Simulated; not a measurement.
Problem. GeF₄ in space group I-43m (No. 217; Ge on 2a, F on 8c) is relaxed with plane-wave PAW PBE. What lattice parameters of the conventional cell result?

Solution. a = 5.844 Å.

Problem. Give the free coordinates with the occupied sites.

Solution. In one choice of origin and axes:

| atom | site | symmetry | x | y | z |
|---|---|---|---|---|---|
| Ge | 2a | -43m | 0.0000 | 0.0000 | 0.0000 |
| F | 8c | .3m | 0.1693 | 0.1693 | 0.1693 |

Problem. Is it a metal or does it have a gap at this level?

Solution. A gap of 5.70 eV, indirect.

The first step of the workflow began from a Materials Project structure, measured or hypothetical; the Crystallography Open Database files this formula in space group No. 217, but the cells were not matched. Whether it is the stable phase at ambient conditions was not checked. The PBE relaxation kept the symmetry of its start; its stability against distortions is not shown here. A crystal of weakly bound molecules computed without a dispersion correction: the cell and the soft elastic constants depend strongly on that. Scalar-relativistic: spin–orbit coupling is off unless named, which matters more the heavier the elements.

Potentials: the later of the program's two PAW sets.
